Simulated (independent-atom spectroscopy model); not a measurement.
Simulated without chemical shifts from Dirac-Slater cross sections, dipole angular factors and TPP-2M paths; analyser transmission is flat. The TPP-2M gap parameter is set to 0, which shortens the paths if the solid is an insulator. Listed are full shells bound by more than 14 eV, with kinetic energy above 150 eV and area above 1 % of the strongest (a doublet is listed only if both partners pass the cuts on binding and kinetic energy, and then whole if its stronger partner passes 1 %); Auger lines and the 2s levels of N, O and F are left out, and shallow levels are bands in real solids. Conditions: photon energy 1486.7 eV, 45° between source and analyser; density 3.982 g/cm³.

Task: Every element of the compound shows at least one peak. Which elements are present, and in what ratio?

| binding energy (eV) | relative intensity |
| --- | --- |
| 15.3 | 8.1 |
| 16.3 | 4.2 |
| 18.0 | 10.2 |
| 30.5 | 4.6 |
| 51.7 | 10.2 |
| 65.3 | 4.3 |
| 71.2 | 89.9 |
| 74.5 | 70.6 |
| 101.7 | 4.2 |
| 112.0 | 50.3 |
| 113.0 | 34.5 |
| 200.0 | 85.4 |
| 202.0 | 43.7 |
| 239.1 | 70.2 |
| 248.7 | 36.2 |
| 270.0 | 82.3 |
| 314.6 | 100.0 |
| 326.7 | 27.8 |
| 331.6 | 68.9 |
| 519.4 | 43.1 |
| 609.1 | 14.8 |
| 725.4 | 11.2 |

In this model the signal per atom, relative to the largest, is 0.351 for the peak at 239.1, 0.142 for the peak at 200.0, 1.00 for the peak at 314.6.

Result: Rb₂PtCl₆. Assignments: 15.3 Rb 4p3/2, 16.3 Rb 4p1/2, 18.0 Cl 3s, 30.5 Rb 4s, 51.7 Pt 5p3/2, 65.3 Pt 5p1/2, 71.2 Pt 4f7/2, 74.5 Pt 4f5/2, 101.7 Pt 5s, 112.0 Rb 3d5/2, 113.0 Rb 3d3/2, 200.0 Cl 2p3/2, 202.0 Cl 2p1/2, 239.1 Rb 3p3/2, 248.7 Rb 3p1/2, 270.0 Cl 2s, 314.6 Pt 4d5/2, 326.7 Rb 3s, 331.6 Pt 4d3/2, 519.4 Pt 4p3/2, 609.1 Pt 4p1/2, 725.4 Pt 4s. Intensity over signal per atom gives Rb 70.2/0.351 ≈ 200, Cl 85.4/0.142 ≈ 600, Pt 100.0/1.00 ≈ 100, in the ratio 2 : 6 : 1.
